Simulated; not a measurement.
rocksalt-structured AcN

Level of theory: DFT, PBEsol, scalar-relativistic, no spin polarisation; plane waves to 600 eV with PAW datasets, Γ-centred 10×10×10 mesh, 0.05 eV Gaussian smearing. The datasets are the program's generated set soft_2.

```
CELL_PARAMETERS angstrom
0.00000 2.73792 2.73792
2.73792 0.00000 2.73792
2.73792 2.73792 0.00000
ATOMIC_POSITIONS crystal
Ac 0.50000 0.50000 0.50000
N 0.00000 0.00000 0.00000
```

The structure was built from a prototype; whether the compound forms in it isn't claimed.

The cell above was scaled in volume, its shape and atoms being fixed by the lattice's symmetry. Energies are counted from the cell above.

```tsv
V (Å³/atom)	ΔE (meV/atom)	P (GPa)
19.70	?	?
20.11	3.2	2.3
20.52	0.0	0.1
20.93	2.6	-2.1
21.34	10.5	-4.1
```

Fill in the withheld row.

ΔE (meV/atom): 12.3, P (GPa): 4.6.

Can a bulk modulus be trusted from these points?

No. The energies are smooth (scatter 0.01 meV/atom), but the fit's B0′ of 1.1 is out of the usual range: the curve is too flat or too lopsided over this range, or mesh noise enters, and a third-order form can't fix it.

No spin–orbit coupling, a notable omission for heavy elements. A displaced or strained copy of the relaxed cell lay 1.0 meV/atom lower, so on this mesh the structure isn't a minimum; in a metal a finer mesh can change so small a difference.

Cost: 6 of the runs behind this (PBEsol single point; inputs of 2 atoms) took 1.2 to 4.5 s of wall time each (median 1.4 s), on 4 threads (processor not recorded). The program was a development build.
